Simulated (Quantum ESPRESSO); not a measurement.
Field gradients of SiO2 from PBE PAW (JTH datasets; density from pw.x of a modified build of Quantum ESPRESSO, gradients reconstructed from it by a script). The input of pw.x:

```
&CONTROL
  calculation = 'scf'
  prefix = 'x'
  pseudo_dir = './pseudo'
  outdir = './out'
  tprnfor = .true.
/
&SYSTEM
  ibrav = 0
  nat = 9
  ntyp = 2
  ecutwfc = 45
  ecutrho = 180
  occupations = 'fixed'
  nbnd = 28
/
&ELECTRONS
  conv_thr = 1e-11
/
ATOMIC_SPECIES
Si 28.085 Si.GGA_PBE-JTH.UPF
O 15.999 O.GGA_PBE-JTH.UPF
CELL_PARAMETERS angstrom
    5.060520053538     0.000000000000     0.000000000000
   -2.530260026769     4.382538922725     0.000000000000
    0.000000000000     0.000000000000     5.541350000000
ATOMIC_POSITIONS crystal
Si    -0.000000000000     0.500000000000     0.333333000000
Si     0.500000000000     0.000000000000    -0.000000333333
Si     0.500000000000     0.500000000000     0.666666333333
O      0.582790000000     0.791395000000     0.833333000000
O      0.791395000000     0.582790000000     0.499999666667
O      0.208605000000     0.791395000000     0.166666333333
O      0.417210000000     0.208605000000     0.833333000000
O      0.208605000000     0.417210000000     0.499999666667
O      0.791395000000     0.208605000000     0.166666333333
K_POINTS automatic
5 5 4 0 0 0
```
The geometry is a computed Materials Project entry, not a measured one. It is SiO2 in P6₄22; whether this form has been observed was not checked. Stability against distortions was not tested. Forces on the atoms reach 0.14 eV/Å at this level.

Vzz is the sum of three terms, each taken along its main axis: the smooth valence density, the ions (nucleus and frozen core) with the augmentation charges of all other spheres, and the all-electron minus smooth density in the atom's own sphere. The split hangs on the datasets.  Cores are frozen. Against all-electron runs on small test molecules, this scheme's |Vzz| missed by −6 % on Si, −2 to +6 % on O.

```json
[
 {"site": "Si (atoms 1, 2, 3)", "smooth valence density": "0.037", "ions and other spheres": "-0.025", "own sphere": "(withheld)", "Vzz (a.u.)": "(withheld)"},
 {"site": "O (atoms 4, 5, 6, 7, 8, 9)", "smooth valence density": "-0.428", "ions and other spheres": "0.683", "own sphere": "(withheld)", "Vzz (a.u.)": "(withheld)"}
]
```

Problem. Some entries are withheld; supply them.

Solution. 
- Si (atoms 1, 2, 3), own sphere: 0.078
- Si (atoms 1, 2, 3), Vzz (a.u.): 0.090
- O (atoms 4, 5, 6, 7, 8, 9), own sphere: 0.714
- O (atoms 4, 5, 6, 7, 8, 9), Vzz (a.u.): 0.969
